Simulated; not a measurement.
This input for AcSe in the rocksalt structure was spoiled on purpose:

```yaml
crystal:
  lattice:
    - [0.0, 3.1157651789, 3.1157651789]
    - [3.1157651789, 0.0, 3.1157651789]
    - [3.1157651789, 3.1157651789, 0.0]
  atoms:
    - { symbol: Ac, position: [0.5, 0.5, 0.5] }
    - { symbol: Se, position: [0.0, 0.0, 0.0] }
basis:
  ecutwfc: 600
  ecutrho_ratio: 5
kpoints:
  mp_grid: { grid: [8, 8, 8] }
hamiltonian:
  xc: pbesol
scf:
  occupations: { method: gaussian, width: 0.05 }
  NELM: 400
  max_iter: 80
output:
  forces: true
  stress: true
```

Launched as:
```sh
dft run input.yaml --threads 4 --pin off --max-ram 4096MiB --backend cpu --events-out ev --progress --plain --runs-dir out
```

Task: What is wrong with it?

Result: A keyword of another program. Against the sound input: scf.NELM: 400 (the cap on iterations is only a precaution).

What the program printed:

```
Error: YAML parse error: error: line 18 column 3: unknown field `NELM`, expected one of max_iter, algorithm, n_extra_bands, self_checks, convergence, lower_state_search, omitted_lower_state_checks, lower_solution_reach, mixing, occupations, eigensolver, initial_density, exx
  --> <input>:18:3
   |
```

The input was refused before any iteration. Cost: 0.01 s on 4 threads of Arm Neoverse V1 (shared host), peak memory 0.06 GiB. The run before the change (PBEsol, 600 eV, 8×8×8 mesh) gave:

```tsv
run	P (GPa)	gap on the mesh (eV)	cell moment (μB)	largest force component (eV/Å)
sound	0.0	metal	–	0.000
```

The cell came from substitution into a structure type; whether the compound takes it is for experiment to say.

Of that run: The cell is a metal with an odd number of electrons, and spin polarisation wasn't tried.
